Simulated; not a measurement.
BaF2 (fluorite, Fm-3m) at seven volumes, plane-wave PAW LDA, scaled uniformly. One row is withheld.

| V (Å³/atom) | P (GPa) | gap on the k-mesh (eV) |
|---|---|---|
| 16.750 | 8.48 | 7.14 |
| 17.302 | 5.14 | 7.01 |
| 17.854 | 2.34 | 6.89 |
| 18.406 | -0.01 | 6.76 |
| 18.959 | -1.99 | 6.64 |
| 19.511 | -3.66 | 6.53 |
| 20.063 | ? | ? |

Task: Fit the shown pressures and predict the withheld one.

Result: P = (3/2)B₀(x^(7/2) − x^(5/2))[1 + (3/4)(B′ − 4)(x − 1)] with x = (V₀/V)^(2/3). Least squares on the six rows gives V₀ = 18.403 Å³/atom, B₀ = 71.9 GPa, B′ = 4.77. At V = 20.063, x = 0.9441 and P = -5.06 GPa. The run itself gave -5.05 GPa.

Task: Do the same for the gap.

Result: With y = ln(V/V₀), E_g = 6.76 + (-4.0)y eV; gaps rounded to two decimals don't resolve the small curvature. At y = 0.0864 that is 6.41 eV. The run gave 6.41 eV.

The LDA relaxation kept the symmetry of its start. Scalar-relativistic: spin–orbit coupling is off unless named, which matters more the heavier the elements.

Potentials: the later of the program's two PAW sets.
